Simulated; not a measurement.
Method: r2SCAN, no spin polarisation; PAW, plane waves to 500 eV, 5×5×5 Γ-centred mesh, gaussian occupations (width 0.013 eV), atoms fixed.

Computed maps in the lattice plane spanned by a (left to right, 5.90 Å, 18 points from zero) and b (bottom to top, 5.90 Å, 18 points from zero), 90° apart, at height 0.000 along c. The fields are smooth PAW ones with compensation charges, not the true ones near nuclei.

Valence density. Digits on a logarithmic scale: 0 up to 0.03 e/Å³, each further digit a factor of 1.6, 9 from 1.3 e/Å³ up:
```
999642100000124699
996443210001234469
664443321112334446
444444333333344444
223344444444444332
112334556765543321
001234579997543210
000134699999643100
000134799999743100
000134699999643100
001234579997543210
112334556765543321
223344444444444332
444444333333344444
664443321112334446
996443210001234469
999642100000124699
999642100000124699
```

ELF. Ten even steps from '0' (0.00) to '9' (0.89):
```
863111000000011136
630133200000233103
311354310001345311
213565421112456531
113455433233455431
002344433333444320
000123332223332100
000013320002331000
000012320002321000
000013320002331000
000123332223332100
002344433333444320
113455433233455431
213565421112456531
311354310001345311
630133200000233103
863111000000011136
986321000000012368
```

Question: The cell is FeAg2SnSe4. Which atoms lie within 0.2 Å of this plane, and where (fractions of a and b)?

Answer: Fe at (0.00, 0.00), Sn at (0.50, 0.50). The whole cell:
```
Fe Sn Ag Se
1.0
     0.00000    5.89594    0.00000
     5.89594    0.00000    0.00000
     2.94797    2.94797   -5.62888
Fe Sn Ag Se
1 1 2 4
Direct
  0.00000 0.00000 0.00000
  0.50000 0.50000 0.00000
  0.25000 0.75000 0.50000
  0.75000 0.25000 0.50000
  0.37700 0.37700 0.73600
  0.62300 0.11300 0.26400
  0.88700 0.88700 0.73600
  0.11300 0.62300 0.26400
```

Origin: a known structure type with other elements, at an estimated volume, so it need not be a known compound. Caveats: no spin polarisation, so a magnetic state may lie lower; atoms or cell far from equilibrium.

Run time: the run behind this (8 atoms in its input) needed 3.9 min of wall time on one thread (processor not recorded). The program was a development build.
